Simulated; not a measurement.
Here is the system:

BeS (zinc blende, F-43m), a = 4.7961 Å, b = 4.7961 Å, c = 4.7961 Å, α = 90.00°, β = 90.00°, γ = 90.00°; the cell used has 2 atoms.

This is the LDA-relaxed structure.

Question: All from LDA (plane waves, PAW), unless another level is named. Give the Born charges (a third of the trace).

Answer: Be +1.54, S -1.54 e.

Question: Predict the static dielectric constant ε0 (ions relaxed, cell fixed).

Answer: 7.14.

Question: What about the largest static χ(2) component?

Answer: 5.1 pm/V.

Question: Next, the electronic dielectric constant ε∞ (DFPT)?

Answer: 5.43.

The LDA relaxation kept the symmetry of its start.

Potentials: the earlier of the program's two PAW sets. The files were generated under PBE; for other functionals the program regenerates the frozen cores, and for LDA and PBEsol the local potential too.
